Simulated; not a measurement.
Candidates compared on computed values. A cold calorimeter or bolometer resolves small energies when its absorber holds little heat, and in an insulator that falls as (T/Θ)³.

Si serves as the reference. A cube of 10 mm edge at 2 K; all rows have a gap at this level.

Levels of theory: Debye temperature: r²SCAN, elastic tensor, Hill average; volume per atom, density: r²SCAN, relaxed cell.

Runs started from generated or typed cells of the structure named: Ge; ZnS; ZnO; CdS; Si. Of the phases: the Γ and L minima of Ge lie closer than these levels can tell, and the real crystal has its minimum at L. Spin–orbit coupling is left out unless named.

Working rules: C per volume = 1944 J/(K·mol)(T/Θ)³/(0.6022 V) = 3228 (T/Θ)³/V; thermodynamic noise = √(k_B T² C_total); relative noise = noise/noise_ref.

```
crystal                       Debye temperature (K)  V (Å³/atom)  density (g/cm³)  C (J/K per cm³)  noise (eV)  noise (relative)
----------------------------  ---------------------  -----------  ---------------  ---------------  ----------  ----------------
Ge (diamond type)                               376        22.83             5.28         2.128e-5      214000               2.2
ZnS (wurtzite)                                  360        19.59             4.13         2.825e-5      246600               2.5
ZnO (wurtzite)                                  399        11.81             5.72              ___         ___               ___
AgCl (rock salt)                                149        21.31             5.58         3.663e-4      887800               9.0
AgI (wurtzite)                                 97.1        35.58             5.48         7.928e-4     1306000              13.3
CdS (wurtzite)                                  216        25.40             4.72              ___         ___               ___
AgBr (rock salt)                                146        24.20             6.44         3.429e-4      859000               8.8
Si (diamond type), reference                    659        20.17             2.31         4.474e-6       98120              1.00
```

### Question
Fill in the missing entries.

### Answer

- CdS: C = 3228 × (2/216)³/25.40 = 1.009e-4 J/K per cm³; noise: 2 × √(1.3806×10⁻²³ × 1.009e-4 × 1.00)/1.602×10⁻¹⁹ = 466000 eV; relative noise: 466000/98120 = 4.7.
- ZnO: C = 3228 × (2/399)³/11.81 = 3.442e-5 J/K per cm³; noise: 2 × √(1.3806×10⁻²³ × 3.442e-5 × 1.00)/1.602×10⁻¹⁹ = 272100 eV; relative noise: 272100/98120 = 2.8.

By relative noise (lowest first): Si (1.00 ± 0.060), Ge (2.2 ± 0.13), ZnS (2.5 ± 0.15), ZnO (2.8 ± 0.17), CdS (4.7 ± 0.29), AgBr (8.8 ± 0.53) ≈ AgCl (9.0 ± 0.54), AgI (13.3 ± 0.80). The ± follows from allowances picked for this note (Debye temperature 4 %, volume per atom 1 %), carried to first order and added in quadrature, each row's own inputs moving alone; ≈ joins neighbours closer than their two ± added in quadrature. On this figure 0 of 7 candidates do clearly better than the reference.

Θ comes from averaged elastic constants. Free carriers, two-level defects, nuclear spins and metal films add heat capacity that the Debye law lacks. Where several phases of a formula are at hand, those over 0.1 eV/atom above the lowest were not drawn (by r²SCAN where it compared them, else by the largest value; a layered or molecular lowest phase counts only with a dispersion term); other phases could lie lower still. Values belong to the structures named, which need not be the stable ones; other polymorphs differ. The rows are a sample and no shortlist: familiar crystals first, some related and some not, whatever their agreement with measurement; tables with many equal figures were not kept. Limits of the draw: gap over 1 eV but for Si, Ge and GaAs, no magnets; for moduli and speeds, an anisotropy index under 2.5, no layered crystals; no unfamiliar magnets, and cubic perovskites only if shown or known to be stable. As a rule kept out of such tables: 4f compounds, open-shell compounds run without a Hubbard term, cells found unstable in the tests at hand, cells close to a higher symmetry, and runs set to a pressure or over 12 % in volume from the crystal's fullest run.
